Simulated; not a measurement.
Total density of states per atom from PBEsol in a plane-wave PAW code, in 0.25 eV bins, energy from the valence-band maximum:

| E (eV) | states/eV/atom |
|---|---|
| -7.90 | 0.00 |
| -7.65 | 0.00 |
| -7.40 | 0.00 |
| -7.15 | 0.00 |
| -6.90 | 0.00 |
| -6.65 | 0.03 |
| -6.40 | 0.09 |
| -6.15 | 0.13 |
| -5.90 | 0.17 |
| -5.65 | 0.23 |
| -5.40 | 0.49 |
| -5.15 | 0.98 |
| -4.90 | 1.00 |
| -4.65 | 0.72 |
| -4.40 | 1.14 |
| -4.15 | 0.69 |
| -3.90 | 0.67 |
| -3.65 | 0.80 |
| -3.40 | 0.61 |
| -3.15 | 0.33 |
| -2.90 | 0.38 |
| -2.65 | 0.51 |
| -2.40 | 0.66 |
| -2.15 | 0.70 |
| -1.90 | 0.76 |
| -1.65 | 0.75 |
| -1.40 | 1.57 |
| -1.15 | 0.71 |
| -0.90 | 0.97 |
| -0.65 | 0.56 |
| -0.40 | 0.23 |
| -0.15 | 0.12 |
| 0.10 | 0.00 |
| 0.35 | 0.00 |
| 0.60 | 0.00 |
| 0.85 | 0.00 |
| 1.10 | 0.00 |
| 1.35 | 0.00 |
| 1.60 | 0.00 |
| 1.85 | 0.00 |
| 2.10 | 0.00 |
| 2.35 | 0.00 |
| 2.60 | 0.00 |
| 2.85 | 0.00 |
| 3.10 | 0.00 |
| 3.35 | 0.00 |
| 3.60 | 0.00 |
| 3.85 | 0.09 |
| 4.10 | 0.29 |
| 4.35 | 1.42 |
| 4.60 | 1.30 |
| 4.85 | 0.78 |
| 5.10 | 0.95 |
| 5.35 | 0.50 |
| 5.60 | 0.01 |
| 5.85 | 0.00 |
| 6.10 | 0.01 |
| 6.35 | 0.02 |
| 6.60 | 0.03 |
| 6.85 | 0.31 |
| 7.10 | 1.42 |
| 7.35 | 0.68 |
| 7.60 | 0.53 |
| 7.85 | 0.53 |
| 8.10 | 0.46 |
| 8.35 | 0.67 |

### Question
Pick the material that matches.
A) BaTiO3, P4mm (Ba on 1b, Ti on 1a, O on 2c, O on 1a)
B) HfO2, fluorite
C) LiNbO3, R-3c (Li on 6a, Nb on 6b, O on 18e)
D) SiO2, Pbcn (Si on 4c, O on 8d)

### Answer
B, HfO2, fluorite. Top 1 eV of the valence band: O 2p 93 %. Bottom 1 eV of the conduction band: Hf 5d 83 %, O 2p 13 %. Projections are on Löwdin-orthogonalised atomic valence shells; empty p or d shells of many metals are not among them.

Space group Fm-3m (fluorite). This is a known high-temperature phase of the composition, computed here at zero pressure and temperature. The PBEsol relaxation kept the symmetry of its start; its stability against distortions is not shown here. No spin polarisation was allowed. Spin–orbit coupling is left out wherever it is not named.

Potentials: the earlier of the program's two PAW sets. The files were generated under PBE; for other functionals the program regenerates the frozen cores, and for LDA and PBEsol the local potential too.
